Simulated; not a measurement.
RbAu:
```
CELL_PARAMETERS angstrom
      4.09622     0.00000     0.00000
      0.00000     4.09622     0.00000
      0.00000     0.00000     4.09622
ATOMIC_POSITIONS crystal
  Rb 0.50000 0.50000 0.50000
  Au 0.00000 0.00000 0.00000
```

Tensor components refer to the Cartesian frame of this cell.

### Question
Give the high-frequency dielectric tensor and the Born effective charge tensors of the independent atoms from DFPT, the unnamed program at the r²SCAN level (PAW).

### Answer

ε∞:
```
5.40  0.00  0.00
0.00  5.40  0.00
0.00  0.00  5.40
```
Z* of atom 1 (Rb), rows: field, columns: displacement, in e:
```
1.15  0.00  0.00
0.00  1.15  0.00
0.00  0.00  1.15
```
Z* of atom 2 (Au), rows: field, columns: displacement, in e:
```
-1.15   0.00   0.00
 0.00  -1.15   0.00
 0.00   0.00  -1.15
```

Static charges for comparison (Bader): Rb1 +0.78, Au2 -0.78 e. Born charges measure polarisation by displacement and can exceed these by far.

Space group Pm-3m (CsCl type). The workflow started from a Materials Project entry (that database holds measured and hypothetical structures alike); the Crystallography Open Database files this formula in space group No. 221, but the cells were not matched. Its standing as an ambient phase is unchecked. The cell was relaxed with r²SCAN under the symmetry of its start; phonons on a q-mesh show no instability. Spin–orbit coupling is left out wherever it is not named.

Potentials: the later of the program's two PAW sets.
